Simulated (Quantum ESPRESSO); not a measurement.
## Quadrupole interaction in BiF3

```xyz
8
Lattice="4.1239 0.0000 0.0000 -2.0620 3.5714 0.0000 0.0000 0.0000 7.0280" Properties=species:S:1:pos:R:3 pbc="T T T"
Bi     0.0000     2.3810     1.7570
Bi     2.0620     1.1905     5.2710
F      0.0000     0.0000     5.2710
F      0.0000     0.0000     1.7570
F      2.0620     1.1905     0.5549
F      0.0000     2.3810     6.4731
F      0.0000     2.3810     4.0690
F      2.0620     1.1905     2.9591
```
Geometry: a computed entry of the Materials Project; it was not checked against measured cells. It is BiF3 in P6₃/mmc; whether this form has been observed was not checked. Stability against distortions was not tested.

Computed: field gradients by PBE PAW (JTH datasets; density from pw.x of a modified build of Quantum ESPRESSO, gradients reconstructed from it by a script), 22.5 Ha, k-mesh 6×6×3 through Γ.

```
site                   site symmetry  Vzz (a.u.)   η_Q  ∣C_Q∣ (MHz)
---------------------  -------------  ----------  ----  -----------
Bi (atoms 1, 2)                 -6m2      -2.012  0.00  244 (²⁰⁹Bi)
F1 (atoms 3, 4)                 -6m2      -0.751  0.00            –
F2 (atoms 5, 6, 7, 8)             3m       0.324  0.00            –
```

Quadrupole moments taken as inputs (sizes, barn, from the tables of PySCF and pymatgen): ²⁰⁹Bi 0.516.

Principal values are ordered |Vxx| ≤ |Vyy| ≤ |Vzz|, η = (Vxx − Vyy)/Vzz, and C_Q = eQVzz/h is given by its size. Cores are frozen. Against all-electron runs on small test molecules, this scheme's |Vzz| missed by −6 to +4 % (−29 % in KF) on F. Bi had no test against all-electron runs. Spin–orbit coupling is left out, a limit on Bi. The structure is static (0 K, no zero-point motion).
